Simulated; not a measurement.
Molecular dynamics on a 2×2×2 supercell (24 atoms) of CdH2 (fluorite), relaxed with r2SCAN. Forces come from r2SCAN: a Nosé-Hoover thermostat at fixed volume, 200 K, steps of 1 fs. Computed, non-magnetic; the trajectory is short and the cell small, so nothing here is a converged average. The structure comes from a prototype and may be hypothetical.

```yaml
crystal:
  lattice:
    - [0.0, 5.0543351311, 5.0543351311]
    - [5.0543351311, 0.0, 5.0543351311]
    - [5.0543351311, 5.0543351311, 0.0]
  atoms:
    - { symbol: Cd, position: [0.0, 0.0, 0.0] }
    - { symbol: H, position: [0.125, 0.125, 0.125] }
    - { symbol: H, position: [0.375, 0.375, 0.375] }
    - { symbol: Cd, position: [0.0, 0.0, 0.5] }
    - { symbol: H, position: [0.125, 0.125, 0.625] }
    - { symbol: H, position: [0.375, 0.375, 0.875] }
    - { symbol: Cd, position: [0.0, 0.5, 0.0] }
    - { symbol: H, position: [0.125, 0.625, 0.125] }
    - { symbol: H, position: [0.375, 0.875, 0.375] }
    - { symbol: Cd, position: [0.0, 0.5, 0.5] }
    - { symbol: H, position: [0.125, 0.625, 0.625] }
    - { symbol: H, position: [0.375, 0.875, 0.875] }
    - { symbol: Cd, position: [0.5, 0.0, 0.0] }
    - { symbol: H, position: [0.625, 0.125, 0.125] }
    - { symbol: H, position: [0.875, 0.375, 0.375] }
    - { symbol: Cd, position: [0.5, 0.0, 0.5] }
    - { symbol: H, position: [0.625, 0.125, 0.625] }
    - { symbol: H, position: [0.875, 0.375, 0.875] }
    - { symbol: Cd, position: [0.5, 0.5, 0.0] }
    - { symbol: H, position: [0.625, 0.625, 0.125] }
    - { symbol: H, position: [0.875, 0.875, 0.375] }
    - { symbol: Cd, position: [0.5, 0.5, 0.5] }
    - { symbol: H, position: [0.625, 0.625, 0.625] }
    - { symbol: H, position: [0.875, 0.875, 0.875] }
kpoints:
  mp_grid: { grid: [2, 2, 2] }
hamiltonian:
  xc: r2scan
scf:
  occupations: { method: fermi_dirac, width: 0.02 }
md:
  ensemble: nvt_nose_hoover
  temperature: 200
  timestep: 1.0
  n_steps: 40
  initial_velocities: maxwell_boltzmann
  seed: 8566
```

Run as `dft run input.yaml --threads 4 --pin off --max-ram 3686MiB --backend cpu --events-out ev --progress --plain --runs-dir out`. Wall time 5.3 min on 4 threads of Arm Neoverse V2 (shared host); peak host memory 1.4 GiB.

Question: How do temperature and energy develop?

Answer: The temperature goes from 200 K to 644 K in 40 fs. The free energy ends below that of the starting lattice, which is therefore no minimum: the cell is distorting and heats up. 
```csv
step,t (fs),T (K),free energy F from step 0 (meV/atom),kinetic energy (meV/atom),largest force (eV/Å)
0,0,200,0.0,24.8,0.00
1,1,204,-0.6,25.3,0.33
2,2,217,-2.2,26.9,0.52
3,3,238,-4.8,29.5,0.65
4,4,272,-8.9,33.6,0.76
5,5,320,-14.9,39.6,0.85
6,6,387,-23.2,47.9,0.92
7,7,476,-34.2,58.9,0.97
8,8,587,-48.0,72.7,0.97
9,9,716,-64.2,88.7,0.90
10,10,854,-81.6,105.7,0.89
11,11,986,-98.4,122.1,0.89
12,12,1095,-112.5,135.7,0.86
13,13,1169,-122.2,144.8,1.03
14,14,1202,-127.0,148.9,1.38
15,15,1207,-128.3,149.5,1.83
16,16,1201,-128.5,148.8,2.08
17,17,1203,-129.9,149.0,2.05
18,18,1215,-132.8,150.5,1.76
19,19,1226,-135.8,151.9,1.34
20,20,1221,-137.0,151.3,1.17
21,21,1189,-134.8,147.3,1.24
22,22,1125,-128.7,139.4,1.25
23,23,1031,-118.8,127.7,1.41
24,24,917,-106.2,113.6,2.06
25,25,802,-93.3,99.3,2.55
26,26,707,-82.8,87.6,2.73
27,27,650,-76.9,80.5,2.57
28,28,632,-76.0,78.3,2.40
29,29,641,-78.5,79.4,2.18
30,30,658,-81.9,81.5,1.73
31,31,667,-84.3,82.7,1.71
32,32,666,-85.3,82.5,1.63
33,33,658,-85.4,81.5,1.56
34,34,650,-85.6,80.6,1.54
35,35,646,-86.2,80.1,1.47
36,36,645,-87.1,79.9,1.44
37,37,645,-88.1,79.9,1.36
38,38,644,-89.1,79.8,1.20
39,39,644,-90.0,79.7,1.08
40,40,644,-91.0,79.8,1.10
```

Positions (Å) and forces (eV/Å) at step 40:
```
Cd  -0.018   0.035   0.012    -0.486   0.434  -0.402
H    0.345   2.137  -0.022     0.429  -0.662   0.728
H    4.535   4.172   3.344    -0.068  -0.288  -0.031
Cd   2.495   2.576   0.054    -0.225  -0.108  -0.074
H    3.321   2.178   1.628    -0.084  -0.107  -0.145
H    5.892   5.953   2.839    -0.415   0.504   0.165
Cd   2.508   0.041   2.491     0.368  -0.617  -0.454
H    2.891   1.190   3.867     0.446  -0.219   0.082
H    5.947   4.633   6.600    -0.266  -0.394  -0.558
Cd   5.036   2.506   2.479     0.080   0.730  -0.124
H    6.925   3.489   3.705     0.173   0.414  -0.429
H    8.157   4.821   5.652     0.596  -0.160   0.538
Cd  -0.022   2.483   2.509     0.305   0.553   0.248
H    1.911   3.104   3.415     0.126   0.956  -0.441
H    3.148   4.706   5.466     0.426  -0.157   0.818
Cd   2.588   4.983   2.581    -0.126  -0.552  -0.473
H    3.083   6.143   3.835     0.050   0.578   0.504
H    5.975   9.433   6.456    -0.198  -0.299  -0.243
Cd   2.544   2.527   5.076    -0.196   0.419   0.411
H    3.413   2.271   6.710    -0.372   0.054  -0.186
H    5.863   6.126   8.106     0.060  -0.103  -0.173
Cd   5.125   5.101   5.068    -0.524   0.164  -0.378
H    5.583   7.394   5.107     0.084  -1.005   0.450
H    9.612   9.254   8.392    -0.182  -0.133   0.169
```
